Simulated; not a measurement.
Formation energies at 0 K from the unnamed program at the PBE level (PAW), against the elements in the same set-up, with no fitted corrections:

```tsv
phase	ΔH_f (eV/atom)
CaGa4, I4/mmm (Ca on 2a, Ga on 4d, Ga on 4e)	-0.363
CaGa, Cmcm (Ca on 4c, Ga on 4c)	-0.474
CaGa2, P6_3/mmc (Ca on 2b, Ga on 4f)	-0.523
```

### Question
Is CaGa2, P6_3/mmc (Ca on 2b, Ga on 4f) stable against these phases and the elements?

### Answer
The lowest competing mixture is 0.56 CaGa4 + 0.44 CaGa (fractions of atoms) at -0.412 eV/atom, so it lies 110 meV/atom below it and is stable within this set. The full set behind this holds at least three quarters of the ordered compounds of these elements in the selection from the Crystallography Open Database that was checked; others could change the result.

Standing as an ambient phase not checked: CaGa2, P6_3/mmc (Ca on 2b, Ga on 4f); CaGa4, I4/mmm (Ca on 2a, Ga on 4d, Ga on 4e); CaGa, Cmcm (Ca on 4c, Ga on 4c). All cells were relaxed under the symmetry of their starts (and spin orders); stability against distortions was not tested throughout. Spin–orbit coupling is left out wherever it is not named.

Potentials: the later of the program's two PAW sets.

Formation energies count from the lowest solids of the elements computed at the same level, not from gases.
